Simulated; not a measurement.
Input:

Input:
```yaml
crystal:
  lattice:
    - [3.702590155, 0.0, 0.0]
    - [-1.8512950775, 3.206537134, 0.0]
    - [0.0, 0.0, 6.9868981215]
  atoms:
    - { symbol: Sn, position: [0.0, 0.0, 0.0] }
    - { symbol: S, position: [0.3333333333, 0.6666666667, 0.2115624019] }
    - { symbol: S, position: [0.6666666667, 0.3333333333, 0.7884375981] }
kpoints:
  mp_grid: { grid: [9, 9, 4] }
  band_path:
    path:
      - [[0.0, 0.0, 0.0], [0.5, 0.0, 0.0], [0.3333333333, 0.3333333333, 0.0], [0.0, 0.0, 0.0], [0.0, 0.0, 0.5], [0.5, 0.0, 0.5], [0.3333333333, 0.3333333333, 0.5], [0.0, 0.0, 0.5]]  # Γ-M-K-Γ-A-L-H-A
      - [[0.5, 0.0, 0.5], [0.5, 0.0, 0.0]]  # L-M
      - [[0.3333333333, 0.3333333333, 0.5], [0.3333333333, 0.3333333333, 0.0]]  # H-K
      - [VBM, CBM]
    npoints: 12
basis: { xc_grid: 2 }
hamiltonian:
  xc: pbe
  pseudopotentials: { paw: { folder: ./paw }, kind: paw }
scf:
  n_extra_bands: 8
  convergence: { dr2_threshold: 0.0000000001 }
  occupations: { method: fixed }
checkpoint: { write: static.run }
output:
  forces: true
  stress: true
  eigenvalues: true
  cutoff_correction: 700 eV
  dos:
    e_range: [-15.0, 12.0]
    de: 0.05
    nscf_kmesh: { grid: [13, 13, 6] }
    projected: { site_lists: { cell: [S, Sn] } }
```

Output (shortened):

```
Pseudopotential: Sn, paw, valence charge 14
Pseudopotential: S, paw, valence charge 6
Functional definition: PBE
Crystal: 3 atoms, lattice volume = 82.952 Å³
Basis set: ecut = 420 eV, 1619 PW (Γ), exchange–correlation on 50×50×96 points (8 copies of the dense FFT grid, shifted against one another)
Bands: 21, of which v1, the nominal top of the filled ones, is band 13 counted from 1 (12 counted from 0)
Symmetry: 12 space group operations
Space group: P-3m1 (ITA 164), of the structure as read, at distance tolerance 4.4e-5 Å
k-points: 43 of 324
SCF iter   1: F=—  HF=-7829.766190 eV  |F-HF|=—  |Δ(HF+E_count)|=         —  Δρ=2.89e-2  dr2=8.11e-1  ethr=3.10e-3  ⟨swp⟩=5.0  Hψ=4147  notcnv=0  defer=252
preconditioner: auto → Resta (q_TF=auto, 2.249 Å⁻¹)
SCF iter   2: F=—  HF=-7829.576540 eV  |F-HF|=—  |Δ(HF+E_count)|=   1.90e-1  Δρ=1.45e-2  dr2=1.52e-1  ethr=3.10e-3  ⟨swp⟩=2.0  Hψ=1311  notcnv=0  defer=241
SCF iter   3: F=—  HF=-7829.560880 eV  |F-HF|=—  |Δ(HF+E_count)|=   1.57e-2  Δρ=3.08e-3  dr2=5.27e-3  ethr=5.83e-4  ⟨swp⟩=2.0  Hψ=1086  notcnv=0  defer=255
SCF iter   4: F=—  HF=-7829.562910 eV  |F-HF|=—  |Δ(HF+E_count)|=   2.03e-3  Δρ=7.82e-4  dr2=8.51e-4  ethr=2.03e-5  ⟨swp⟩=2.6  Hψ=1335  notcnv=0  defer=255
SCF iter   5: F=—  HF=-7829.562669 eV  |F-HF|=—  |Δ(HF+E_count)|=   2.41e-4  Δρ=2.34e-4  dr2=7.96e-5  ethr=3.27e-6  ⟨swp⟩=2.5  Hψ=1406  notcnv=0  defer=255
SCF iter   6: F=—  HF=-7829.562757 eV  |F-HF|=—  |Δ(HF+E_count)|=   8.85e-5  Δρ=1.57e-4  dr2=5.50e-5  ethr=3.06e-7  ⟨swp⟩=3.3  Hψ=1699  notcnv=0  defer=255
SCF iter   7: F=—  HF=-7829.562745 eV  |F-HF|=—  |Δ(HF+E_count)|=   1.24e-5  Δρ=6.72e-5  dr2=9.96e-6  ethr=2.12e-7  ⟨swp⟩=1.9  Hψ=929  notcnv=0  defer=138
SCF iter   8: F=—  HF=-7829.562743 eV  |F-HF|=—  |Δ(HF+E_count)|=   2.35e-6  Δρ=7.40e-6  dr2=1.03e-7  ethr=3.83e-8  ⟨swp⟩=2.0  Hψ=1012  notcnv=0  defer=126
SCF iter  10: F=-7829.562745 eV  HF=-7829.562745 eV  |F-HF|=4.09e-11  |Δ(HF+E_count)|=  6.68e-10  Δρ=1.66e-7  dr2=2.18e-11  ethr=1.00e-12  ⟨swp⟩=13.3  Hψ=7234  notcnv=0
SCF 1 converged in 10 iterations: F = -7829.562745 eV  dr2 = 2.18e-11
NSCF: frozen V_eff on 34 k-points
NSCF: frozen V_eff on 34 k-points
NSCF: frozen V_eff on 34 k-points
NSCF: frozen V_eff on 34 k-points
NSCF: frozen V_eff on 34 k-points
NSCF: frozen V_eff on 13 k-points
NSCF: frozen V_eff on 8 k-points
NSCF: frozen V_eff on 21 k-points
NSCF: frozen V_eff on 11 k-points
NSCF: frozen V_eff on 21 k-points
NSCF: frozen V_eff on 12 k-points
NSCF: frozen V_eff on 14 k-points
NSCF: frozen V_eff on 4 k-points
NSCF: frozen V_eff on 14 k-points
NSCF: frozen V_eff on 6 k-points
NSCF: frozen V_eff on 14 k-points
NSCF: frozen V_eff on 4 k-points
NSCF: frozen V_eff on 124 k-points
NSCF: frozen V_eff on 112 k-points
SCF converged after 10 iterations
Free energy (F): -7829.562745 eV
Harris-Foulkes:  -7829.562745 eV  (|F-HF|=4.09e-11)
Internal energy: -7829.562745 eV  (E = F + TS)
E sigma→0 (E₀):  -7829.562745 eV
Estimated correction to a cutoff of 700 eV: -0.001470 eV
Fermi energy:    3.961164 eV
--- Per-component energies (eV) ---
  E_band       = -178.230787
  E_kinetic    = 377.727400
  E_local      = -2372.106207  (includes V_loc(G=0)·N_el)
  E_nonlocal   = 214.188021
  E_hartree    = 1095.829695
  E_xc         = -301.764556
  E_vxc        = -243.297978  (∫ρ·V_xc dr)
  E_paw        = -5589.026624  (= ΣΔE_a)
  E_vpaw       = -346.401884  (= ΣTr[D̂ρ^β])
  E_aug_tail   = 0.000293  (compensation charges beyond the density's cutoff)
  E_ewald      = -1254.410767
  E_smearing   =  0.000000  (= −TS)
  E_closure    =  0.000000  (closes the sum)
  Σ components = -7829.562745   (vs F -7829.562745, Δ=0.00e0)
  [band-id]    e_kinetic+e_local+e_nonlocal+2·e_hartree+e_vxc+e_vpaw+e_augmentation_tail = -178.230965   (vs E_band -178.230787, Δ=-1.78e-4)
--- Forces (eV/Å), atoms counted from 1 ---
  atom   1  Sn     0.00000000     0.00000000     0.00000000
  atom   2  S      0.00000000     0.00000000    -0.00011732
  atom   3  S      0.00000000     0.00000000     0.00011732
  max |Σ_I F_I| component: 3.70e-17 eV/Å
--- Stress (GPa, compression-positive) ---
       -0.001065       0.000000       0.000000
        0.000000      -0.001065       0.000000
        0.000000       0.000000      -0.000124
  P = ⅓ Tr σ = -0.0008 GPa (-0.008 kbar)
--- Band table (eV; the first three rows and the last of 43) ---
  k-point 0: bands = ["-16.7699", "-16.7699", "-16.7352", "-16.7118", "-16.7118", "-9.2918", "-7.5645", "-0.9492", "3.4949", "3.4949", "3.5439", "3.8519", "3.8519", "6.0266", "7.7564", "9.3793", "9.3793", "11.6078", "13.3912", "13.3912", "13.7245"]
  k-point 1: bands = ["-16.7700", "-16.7700", "-16.7352", "-16.7118", "-16.7118", "-9.2824", "-7.5868", "-0.8436", "3.2168", "3.4906", "3.4906", "3.8586", "3.8586", "6.3166", "7.7562", "9.3614", "9.3614", "11.6851", "13.3382", "13.3382", "13.5284"]
  k-point 2: bands = ["-16.7700", "-16.7700", "-16.7352", "-16.7118", "-16.7118", "-9.2727", "-7.6092", "-0.7292", "2.9244", "3.4864", "3.4864", "3.8653", "3.8653", "6.5653", "7.7541", "9.3438", "9.3438", "11.7770", "13.2885", "13.2885", "13.3393"]
  k-point 42: bands = ["-16.7884", "-16.7884", "-16.7116", "-16.7116", "-16.6912", "-7.0549", "-7.0549", "-2.8246", "0.5022", "0.5022", "0.9340", "3.4975", "3.4975", "6.7271", "9.8379", "9.8379", "11.3270", "12.8369", "13.0442", "13.4132", "13.4132"]
```

Cost: roughly 30 core-seconds on shared cores.

Symmetry was held in the PBE relaxation. The volume lies over 15 % above that of the usual cell of this phase: another minimum, or an error of the functional. A crystal of weakly bound layers computed without a dispersion correction: the cell and the soft elastic constants depend strongly on that. Scalar-relativistic: spin–orbit coupling is off unless named, which matters more the heavier the elements.

Potentials: the earlier of the program's two PAW sets.

The program is a plane-wave DFT code.
